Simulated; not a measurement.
Input file for the program:

Input:
```yaml
crystal:
  lattice:
    - [1.9099237153, 1.1026949712, 6.1530316467]
    - [-1.9099237153, 1.1026949712, 6.1530316467]
    - [0.0, -2.2053899423, 6.1530316467]
  atoms:
    - { symbol: La, position: [0.5, 0.5, 0.5] }
    - { symbol: Ag, position: [0.0, 0.0, 0.0] }
    - { symbol: O, position: [0.1104436013, 0.1104436013, 0.1104436013] }
    - { symbol: O, position: [0.8895563987, 0.8895563987, 0.8895563987] }
kpoints:
  mp_grid: { grid: [9, 9, 9] }
hamiltonian:
  xc: r2scan
  pseudopotentials: { kind: paw }
scf:
  occupations: { method: gaussian, width: 0.01 }
relax:
  f_tol: 0.01
  max_steps: 60
  cell: { stress_tol: 0.015 }
output: { eigenvalues: true }
```

Output (shortened):

```
basis.fft_grid_basis auto: the FFT boxes are laid along the combinations [[1, 0, -1], [0, 1, -1], [0, 0, 1]] of the cell's own vectors, 3.820, 3.820 and 6.536 …
Pseudopotential: La, paw, valence charge 11
Pseudopotential: Ag, paw, valence charge 19
Pseudopotential: O, paw, valence charge 6
Functional definition: r2SCAN
Crystal: 4 atoms, lattice volume = 77.752 Å³
Basis set: ecut = 500 eV, 1949 PW (Γ), FFT grids on a1−a3, a2−a3, a3, exchange–correlation on 120×120×192 points (64 copies of the dense FFT grid, shifted against one another)
Bands: 26, of which v1, the nominal top of the filled ones, is band 21 counted from 1 (20 counted from 0)
Symmetry: 12 space group operations
Space group: R-3m (ITA 166), of the structure as read, at distance tolerance 4.3e-5 Å
k-points: 85 of 729
SCF iter   1: F=—  HF=-15009.995409 eV  |F-HF|=—  |Δ(HF+E_count)|=         —  Δρ=1.14e-2  dr2=1.39e-1  dr2_τ=1.33e-1  ethr=1.77e-3  ⟨swp⟩=5.2  Hψ=8496  notcnv=0
preconditioner: auto → Resta (q_TF=auto, 2.462 Å⁻¹)
SCF iter   2: F=—  HF=-15010.064047 eV  |F-HF|=—  |Δ(HF+E_count)|=   6.86e-2  Δρ=5.11e-3  dr2=1.30e-2  dr2_τ=3.58e-3  ethr=3.32e-4  ⟨swp⟩=2.9  Hψ=4774  notcnv=0  defer=85
SCF iter   3: F=—  HF=-15010.061714 eV  |F-HF|=—  |Δ(HF+E_count)|=   2.33e-3  Δρ=1.96e-3  dr2=2.71e-3  dr2_τ=1.98e-4  ethr=3.09e-5  ⟨swp⟩=4.5  Hψ=4200  notcnv=0  defer=85
SCF iter   4: F=—  HF=-15010.061328 eV  |F-HF|=—  |Δ(HF+E_count)|=   3.86e-4  Δρ=5.05e-4  dr2=1.06e-4  dr2_τ=1.59e-5  ethr=6.46e-6  ⟨swp⟩=4.6  Hψ=4388  notcnv=0  defer=86
SCF iter   5: F=—  HF=-15010.061361 eV  |F-HF|=—  |Δ(HF+E_count)|=   3.27e-5  Δρ=2.05e-4  dr2=3.54e-5  dr2_τ=2.78e-6  ethr=2.53e-7  ⟨swp⟩=2.7  Hψ=4038  notcnv=0  defer=85
SCF iter   6: F=—  HF=-15010.061348 eV  |F-HF|=—  |Δ(HF+E_count)|=   1.33e-5  Δρ=5.47e-5  dr2=3.08e-6  dr2_τ=1.57e-7  ethr=8.42e-8  ⟨swp⟩=2.0  Hψ=3146  notcnv=0  defer=85
SCF iter   7: F=—  HF=-15010.061348 eV  |F-HF|=—  |Δ(HF+E_count)|=   7.98e-7  Δρ=3.54e-5  dr2=1.10e-6  dr2_τ=6.87e-8  ethr=7.33e-9  ⟨swp⟩=2.0  Hψ=3535  notcnv=0  defer=85
SCF iter   8: F=—  HF=-15010.061348 eV  |F-HF|=—  |Δ(HF+E_count)|=   1.29e-7  Δρ=1.18e-5  dr2=1.20e-7  dr2_τ=2.78e-9  ethr=2.61e-9  ⟨swp⟩=2.0  Hψ=2995  notcnv=0  defer=85
SCF iter   9: F=-15010.061348 eV  HF=-15010.061348 eV  |F-HF|=1.14e-9  |Δ(HF+E_count)|=   1.45e-8  Δρ=1.48e-6  dr2=2.01e-9  dr2_τ=3.37e-11  ethr=2.38e-10  ⟨swp⟩=9.9  Hψ=9341  notcnv=0
SCF 1 converged in 9 iterations: F = -15010.061348 eV  dr2 = 2.01e-9
relax step   1: F+E_penalty+E_count = -15010.06134828 eV  Δ(F+E_penalty+E_count) = +0.000e0 eV  max|allowed force component| = 4.694e-3 eV/Å  Δτ_max = 0.0000 Å  P = +0.002 GPa  Ω = 77.752 Å³  (9 SCF iters, dr2 threshold 1.00e-7 eV, accepted)
Crystal: 4 atoms, lattice volume = 77.752 Å³
iter 1 solved again at ethr=1.01e-7 eV; its pass at ethr=3.10e-3 eV (dr2=4.23e-5 eV) is discarded
SCF iter   1: F=—  HF=-15010.061345 eV  |F-HF|=—  |Δ(HF+E_count)|=         —  Δρ=2.00e-6  dr2=2.98e-9  dr2_τ=1.04e-10  ethr=1.01e-7  ⟨swp⟩=3.0  Hψ=14626  notcnv=0
preconditioner: auto → Resta (q_TF=auto, 2.462 Å⁻¹)
SCF iter   2: F=—  HF=-15010.061348 eV  |F-HF|=—  |Δ(HF+E_count)|=   3.75e-6  Δρ=1.13e-6  dr2=7.28e-10  dr2_τ=2.45e-10  ethr=7.09e-12  ⟨swp⟩=3.0  Hψ=5676  notcnv=0
SCF iter   3: F=—  HF=-15010.061348 eV  |F-HF|=—  |Δ(HF+E_count)|=  2.36e-11  Δρ=4.83e-7  dr2=2.02e-10  dr2_τ=1.16e-11  ethr=1.73e-12  ⟨swp⟩=2.0  Hψ=3247  notcnv=0
SCF iter   4: F=—  HF=-15010.061348 eV  |F-HF|=—  |Δ(HF+E_count)|=  5.64e-11  Δρ=2.30e-7  dr2=2.76e-11  dr2_τ=9.81e-12  ethr=1.00e-12  ⟨swp⟩=2.5  Hψ=3430  notcnv=0
SCF iter   5: F=—  HF=-15010.061348 eV  |F-HF|=—  |Δ(HF+E_count)|=    0.00e0  Δρ=1.41e-7  dr2=9.61e-12  dr2_τ=1.38e-12  ethr=1.00e-12  ⟨swp⟩=1.0  Hψ=2210  notcnv=0
SCF iter   6: F=-15010.061348 eV  HF=-15010.061348 eV  |F-HF|=5.46e-12  |Δ(HF+E_count)|=    0.00e0  Δρ=4.53e-8  dr2=1.25e-12  dr2_τ=1.07e-13  ethr=1.00e-12  ⟨swp⟩=5.0  Hψ=9280  notcnv=0
SCF 2 converged in 6 iterations: F = -15010.061348 eV  dr2 = 1.25e-12
relax step   2: F+E_penalty+E_count = -15010.06134828 eV  Δ(F+E_penalty+E_count) = -1.075e-9 eV  max|allowed force component| = 4.674e-3 eV/Å  Δτ_max = 0.0000 Å  P = +0.002 GPa  Ω = 77.752 Å³  stress off target by 3.04e-3 GPa  SCF on the basis re-selected at …
basis re-selected at this cell: Δ(F+E_penalty+E_count) = -1.075e-9 eV, ΔP = +0.000 GPa vs the last step
the relaxation is at rest under the 12 symmetry operations that the run kept from its start: a minimum is not shown …
SCF converged after 6 iterations
Stability not checked: this state was not tested for a lower state beside it, because too few of the mixer's solves of this state at the end of the SCF gave a …
Free energy (F): -15010.061348 eV
Harris-Foulkes:  -15010.061348 eV  (|F-HF|=5.46e-12)
Internal energy: -15010.061348 eV  (E = F + TS)
E sigma→0 (E₀):  -15010.061348 eV
Fermi energy:    9.265201 eV
--- Per-component energies (eV) ---
  E_band       = -455.121662
  E_kinetic    = 1071.815503
  E_local      = -4392.489806  (includes V_loc(G=0)·N_el)
  E_nonlocal   = 272.505310
  E_hartree    = 1876.067915
  E_xc         = -457.131266
  E_vxc        = -634.880603  (∫ρ·V_xc dr)
  E_paw        = -9680.976573  (= ΣΔE_a)
  E_vpaw       = -565.341452  (= ΣTr[D̂ρ^β])
  E_aug_tail   = 0.002170  (compensation charges beyond the density's cutoff)
  E_vtau       = 41.131310  (kinetic-family band-sum trace: ∫τ·v_τ [+ j·A + Jᵃ·Aᵃ] dr)
  E_ewald      = -3699.349921
  E_core_change = -0.504680  (= ΣΔE_core)
  E_smearing   =  0.000000  (= −TS)
  E_closure    =  0.000000  (closes the sum)
  Σ components = -15010.061348   (vs F -15010.061348, Δ=0.00e0)
  [band-id]    e_kinetic+e_local+e_nonlocal+2·e_hartree+e_vxc+e_vpaw+e_augmentation_tail+e_vtau = -455.121738   (vs E_band -455.121662, Δ=-7.66e-5)
--- Forces (eV/Å), atoms counted from 1 ---
  atom   1  La     0.00000000     0.00000000     0.00000000
  atom   2  Ag     0.00000000     0.00000000     0.00000000
  atom   3  O      0.00000000     0.00000000     0.00467371
  atom   4  O      0.00000000     0.00000000    -0.00467371
  max |Σ_I F_I| component: 6.94e-18 eV/Å
--- Stress (GPa, compression-positive) ---
        0.001932       0.000000       0.000000
        0.000000       0.001932       0.000000
        0.000000       0.000000       0.003038
  P = ⅓ Tr σ = 0.0023 GPa (0.023 kbar)
--- Band table (eV; the first three rows and the last of 85) ---
  k-point 0: bands = ["-84.7875", "-47.4845", "-47.3772", "-47.3772", "-23.2281", "-10.1785", "-9.6580", "-6.0802", "-6.0802", "-5.4786", "2.8739", "3.9843", "3.9843", "5.2297", "5.2297", "5.3556", "5.7302", "6.3058", "6.3058", "6.6081", "6.6081", "10.9266", …
  k-point 1: bands = ["-84.7875", "-47.4844", "-47.3775", "-47.3772", "-23.2064", "-10.1405", "-9.8292", "-6.1216", "-5.9656", "-5.5812", "2.9620", "4.0522", "4.0649", "5.2081", "5.2673", "5.4895", "5.6797", "6.1611", "6.4159", "6.4868", "6.7621", "11.1020", …
  k-point 2: bands = ["-84.7875", "-47.4844", "-47.3783", "-47.3775", "-23.1507", "-10.3007", "-9.9448", "-6.2235", "-6.0278", "-5.5405", "3.1890", "4.2089", "4.2653", "5.1464", "5.3642", "5.4571", "5.7850", "5.9113", "6.3014", "6.8424", "7.0488", "11.4323", …
  k-point 84: bands = ["-84.7875", "-47.4844", "-47.3775", "-47.3772", "-23.2058", "-10.3000", "-9.6555", "-6.1225", "-5.9441", "-5.6311", "3.4372", "4.5425", "4.6481", "4.7442", "4.8925", "5.0527", "5.2156", "5.2735", "5.8263", "7.4417", "7.5290", "11.7097", …
--- Relaxed structure (1 steps of the walk, 1 accepted, 1 SCFs on fresh bases) ---
  F+E_penalty+E_count = -15010.06134828 eV   max|allowed force component| = 4.674e-3 eV/Å   (the final SCF, on the basis selected at the relaxed cell)
  cell:  # Å, volume = 77.7520 Å³
    - [1.9099237153056823, 1.1026949711800524, 6.153031646697013]
    - [-1.9099237153056823, 1.1026949711800524, 6.153031646697013]
    - [0.0, -2.2053899423101058, 6.153031646705974]
  atoms:
    - { symbol: La, position: [0.49999999999999983, 0.49999999999999983, 0.49999999999999994] }
    - { symbol: Ag, position: [0.0, 0.0, 0.0] }
    - { symbol: O, position: [0.1104436013, 0.1104436013, 0.11044360130000003] }
    - { symbol: O, position: [0.8895563986999999, 0.8895563986999999, 0.8895563987000001] }
```

Cost: around 50 core-seconds (rough) on shared cores.

The workflow started from a Materials Project entry (that database holds measured and hypothetical structures alike); the Crystallography Open Database copy checked does not list it. Whether it is the stable phase at ambient conditions was not checked. The r²SCAN relaxation kept the symmetry of its start; whether a distortion lowers the energy is not shown. The run is not spin-polarised. Scalar-relativistic: spin–orbit coupling is off unless named, which matters more the heavier the elements.

Potentials: the later of the program's two PAW sets.

The program is a plane-wave DFT code.
